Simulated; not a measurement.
Computed properties of CuI

CuI:
```xyz
4
Lattice="4.1870 0.0000 0.0000 -2.0935 3.6261 0.0000 0.0000 0.0000 6.8976" Properties=species:S:1:pos:R:3 pbc="T T T"
Cu     2.0935     1.2087     6.0267
Cu     0.0000     2.4174     2.5779
I      2.0935     1.2087     3.4575
I      0.0000     2.4174     0.0087
```

Space group P6_3mc (No. 186), wurtzite; conventional cell a = 4.1870 Å, b = 4.1870 Å, c = 6.8976 Å, α = 90.00°, β = 90.00°, γ = 120.00°.

Method: PBEsol (plane waves, PAW). Geometry: relaxed at this level of theory. Other levels are named where they apply.

Cell and energy:

```json
{
  "volume_per_atom": "26.18 Å³",
  "density": "6.04 g/cm³",
  "Formation energy from the elements (no fitted shifts)": "-0.11 eV/atom"
}
```

Electronic structure:

```json
{
 "band_gap": "1.22 eV (direct)",
 "valence_band_maximum": "at Γ",
 "conduction_band_minimum": "at Γ",
 "electron_effective_mass": "0.13, 0.15, 0.15 mₑ (principal values)",
 "Electron effective mass with spin–orbit coupling": "0.13, 0.14, 0.14 mₑ (principal values)",
 "Hole effective mass, band 1 of 2 at the edge": "1.5 along x, 1.3 along z (mₑ)",
 "Hole effective mass, band 2 of 2 at the edge": "0.18 along x, 1.3 along z (mₑ)",
 "Hole effective mass with spin–orbit coupling": "0.25, 0.25, 1.2 mₑ (principal values)",
 "HSE06 gap on the PBEsol cell": "2.81 eV",
 "Gap with spin–orbit coupling": "1.05 eV"
}
```

Mechanics:

```json
{
 "Bulk modulus (Birch–Murnaghan fit)": "49.0 GPa",
 "Pressure derivative B′": "5.2",
 "Elastic constants (relaxed ions, GPa)": "C11 = 71.9, C12 = 40.0, C13 = 32.5, C33 = 88.1, C44 = 13.8",
 "mechanical_stability": "stable (all eigenvalues of C positive)",
 "hill_bulk_and_shear_moduli": "49.0 and 16.7 GPa",
 "Young's modulus": "45.1 GPa",
 "Poisson's ratio": "0.35",
 "debye_temperature_from_the_elastic_constants": "188 K",
 "Piezoelectric stress constants (proper, relaxed ions, C/m²)": "e31 = e32 = 0.06, e33 = -0.05"
}
```

Dielectric response:

```json
{
  "Electronic dielectric constant ε∞ (DFPT)": "6.50 (xx = yy), 6.66 (zz)",
  "Born charges (a third of the trace)": "Cu +0.95, I -0.95 e"
}
```

The workflow started from a Materials Project entry (that database holds measured and hypothetical structures alike); the Crystallography Open Database files this formula in space group No. 186, but the cells were not matched. It is not the phase usual at ambient conditions (space group No. 216). The PBEsol relaxation kept the symmetry of its start; its stability against distortions is not shown here. The run is not spin-polarised. Signs of piezoelectric constants follow the polarity of the cell as given. The references are the lowest solids computed at this level, not always the standard phases. Spin–orbit coupling is left out wherever it is not named.

Potentials: the later of the program's two PAW sets.
